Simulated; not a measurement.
## VRu: competing structures

These are results of DFT PBE, scalar-relativistic, plane waves, PAW, not measurements. All cells share a 420 eV cutoff and Γ-centred k meshes spaced at most about 0.3 Å⁻¹ (about 0.25 or finer for metals, 2π included). Spin is collinear in cells that carry moments; the others ran without spin or lost their moments.

Formation energies are uncorrected and refer to the elements' standard structures at the same level.

These are static total energies at zero pressure. Larger cells and other orderings weren't all tried, so the list isn't exhaustive. Another magnetic order may lie lower.

Invented guesses and database cells were relaxed alike, and ends that match in structure, energy and magnetic state were merged. ΔE counts from the first row. Coordination counts all near atoms (those within 1.25 times the shortest distance at each site; a plus sign parts nearer from farther groups). The ends were matched against large subsets of the Crystallography Open Database and the Materials Project, so a missing match doesn't prove that a structure is unreported.

| # | reached from | type and space group | atoms | Å³/atom | coordination | ΔE (meV/atom) | gap on mesh (eV) | moments | in databases |
| --- | --- | --- | --- | --- | --- | --- | --- | --- | --- |
| 1 | a cell as deposited in COD | caesium chloride, Pm-3m (No. 221) | 2 | 13.6 | V 8+6, Ru 8+6 | 0 | 0.00 | parallel, 0.6 μB | COD |
| 2 | ZrAg type (P4/nmm) | P4/nmm (No. 129) | 4 | 13.7 | V 8+5, Ru 4+9 | 31 | 0.00 | none | no match |
| 3 | nickel arsenide type (P6_3/mmc) | P6_3/mmc (No. 194) | 4 | 13.8 | V 12, Ru 12 | 181 | 0.00 | none | no match |
| 4 | NaTl type (Fd-3m) | NaTl (B32), Fd-3m (No. 227) | 4 | 13.7 | V 8+6, Ru 8+6 | 224 | 0.00 | none | no match |
| 5 | zinc blende type (F-43m) | zinc blende, F-43m (No. 216) | 2 | 19.8 | V 4, Ru 4 | 1373 | 0.00 | parallel, 0.8 μB, with smaller opposite ones on Ru | no match |

The lowest: Space group Pm-3m (No. 221), cubic, a = 3.008 Å. V is surrounded by 8 Ru at 2.60 Å and 6 V at 3.01 Å; around Ru lie 8 V at 2.60 Å and 6 Ru at 3.01 Å. Its energy over the elements is −0.23 eV/atom. It is a structure that the Crystallography Open Database (COD) lists.

Space group Pm-3m (No. 221). a = 3.008 Å, b = 3.008 Å, c = 3.008 Å, α = 90.00°, β = 90.00°, γ = 90.00°
```
atom  site  symmetry       x       y       z
   V    1b      m-3m  0.5000  0.5000  0.5000
  Ru    1a      m-3m  0.0000  0.0000  0.0000
```

The second: Space group P4/nmm (No. 129), tetragonal, a = 2.957 Å, c = 6.253 Å. V has 4 Ru at 2.50 Å, 4 V at 2.61 Å, 1 Ru at 2.93 Å and 4 V at 2.96 Å; Ru is surrounded by 4 V at 2.50 Å, 8 Ru at 2.86–2.96 Å and 1 V at 2.93 Å. Counting all near atoms, the first has V 8+6, Ru 8+6 and the second has V 8+5, Ru 4+9. Cells relaxed within their symmetry can be saddle points.

```
CELL_PARAMETERS angstrom
2.95705 0.00000 0.00000
0.00000 2.95705 0.00000
0.00000 0.00000 6.25307
ATOMIC_POSITIONS crystal
V 0.00000 0.50000 0.62506
V 0.50000 0.00000 0.37494
Ru 0.00000 0.50000 0.15593
Ru 0.50000 0.00000 0.84406
```

Some types were kept out of the candidates beforehand, so the set may lack a known form.
